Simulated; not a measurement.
BrGe:
```
BrGe
1.0
    4.10975     0.00000     0.00000
   -2.05487     3.55915     0.00000
    0.00000     0.00000    37.00000
Ge Br
2 2
Direct
  0.33333   0.66667   0.49056
  0.66667   0.33333   0.50944
  0.33333   0.66667   0.42799
  0.66667   0.33333   0.57201
```
Free-standing layer in the xy plane with vacuum along z and no interaction between images.

Relaxed with r²SCAN+D4.

### Question
All from the unnamed program at the r²SCAN+D4 level (PAW), unless another level is named. Give the gap with spin–orbit coupling.

### Answer
0.27 eV.

### Question
Next, the electron effective mass, in the valley at Γ?

### Answer
0.030 mₑ.

### Question
What about the band gap?

### Answer
0.40 eV (direct).

### Question
And the HSE06 gap on the r²SCAN+D4 cell?

### Answer
0.87 eV.

Space group P-3m1 (capped honeycomb (chair)-type). The layer was typed in or built on a layer type; whether it exists free-standing was not checked. Symmetry was held in the r²SCAN+D4 relaxation; whether a distortion lowers the energy is not shown. Spin–orbit coupling is left out wherever it is not named.

Potentials: the later of the program's two PAW sets.
